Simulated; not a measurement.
According to LDA in a plane-wave PAW code, WC in the rock salt structure (Fm-3m) relaxes to a = 4.322 Å. C has 6 nearest neighbours from 2.16 Å (octahedral). Its formation energy from the elements is 0.20 eV/atom, with no fitted shifts.

Electronic character: metallic (no gap).

An equation-of-state fit gives a bulk modulus of 405 GPa. The relaxed-ion elastic constants in GPa are C11 = 842, C12 = 187, C44 = 126. The elastic constants imply a Debye temperature near 525 K. The highest mode at Γ lies at 425 cm^-1.

The first step of the workflow began from a Materials Project structure, measured or hypothetical; the Crystallography Open Database copy checked does not list it. It is not the phase usual at ambient conditions (space group No. 187). Symmetry was held in the LDA relaxation; of distortions, only those at the zone centre were tested. The run is not spin-polarised. Its formation energy is positive at this level, so the cell may be metastable or incomplete. As this level gives no gap, shear constants depend on the k-mesh and smearing (Fermi–Dirac, 0.1 eV here). As this level gives no gap, phonon frequencies hold no LO–TO term and depend on the k-mesh and smearing (Fermi–Dirac, 0.1 eV here). The references are the lowest solids computed at this level, not always the standard phases. Spin–orbit coupling is left out wherever it is not named.

Potentials: the later of the program's two PAW sets.
